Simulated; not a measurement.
NaTl-type PaZn

Level of theory: DFT, PBEsol, scalar-relativistic, collinear spin; plane waves to 420 eV with PAW datasets, 8×8×8 k-mesh, Gaussian smearing of 0.05 eV; PAW files: the program's generated set soft_2.

```cif
data_structure
_symmetry_space_group_name_H-M 'Fd-3m:1'
_symmetry_Int_Tables_number 227
_cell_length_a 6.8283
_cell_length_b 6.8283
_cell_length_c 6.8283
_cell_angle_alpha 90.000
_cell_angle_beta 90.000
_cell_angle_gamma 90.000
_cell_volume 318.38
loop_
_atom_site_label
_atom_site_type_symbol
_atom_site_symmetry_multiplicity
_atom_site_Wyckoff_symbol
_atom_site_fract_x
_atom_site_fract_y
_atom_site_fract_z
_atom_site_occupancy
Pa1 Pa 8 a 0.25000 0.25000 0.25000 1
Zn1 Zn 8 b 0.00000 0.00000 0.50000 1
```

This is a trial structure made by placing the elements on a prototype's sites, so it needn't be the stable form.

Magnetic state: ferromagnetic, site spin moments Pa 0.20 μB.

The cell above was scaled in volume, its shape and atoms being fixed by the lattice's symmetry. Energies are counted from the cell above.

```json
{"V (Å³/atom)": "19.10", "ΔE (meV/atom)": "9.5", "P (GPa)": "3.9", "largest moment (μB)": "0.21"}
{"V (Å³/atom)": "19.50", "ΔE (meV/atom)": "?", "P (GPa)": "?", "largest moment (μB)": "?"}
{"V (Å³/atom)": "19.90", "ΔE (meV/atom)": "0.0", "P (GPa)": "0.0", "largest moment (μB)": "0.20"}
{"V (Å³/atom)": "20.30", "ΔE (meV/atom)": "2.4", "P (GPa)": "-1.9", "largest moment (μB)": "0.20"}
{"V (Å³/atom)": "20.69", "ΔE (meV/atom)": "9.2", "P (GPa)": "-3.6", "largest moment (μB)": "0.19"}
```

Task: Fill in the withheld row.

Result: ΔE (meV/atom): 2.4, P (GPa): 1.9, largest moment (μB): 0.21.

Task: Can a bulk modulus be trusted from these points?

Result: No. The energies are smooth (scatter 0.01 meV/atom), but the fit's B0′ of 0.4 is out of the usual range: the curve is too flat or too lopsided over this range, or mesh noise enters, and a third-order form can't fix it.

For elements this heavy, spin–orbit coupling would shift levels and gaps; it isn't included here. Site moments are of spin, integrated over atomic spheres. The run is a metal.

Time and hardware: 5 of the runs behind this (inputs of 4 atoms) needed 10 to 27 s of wall time each (median 12 s), on 4 threads (processor not recorded). The program was a development build.
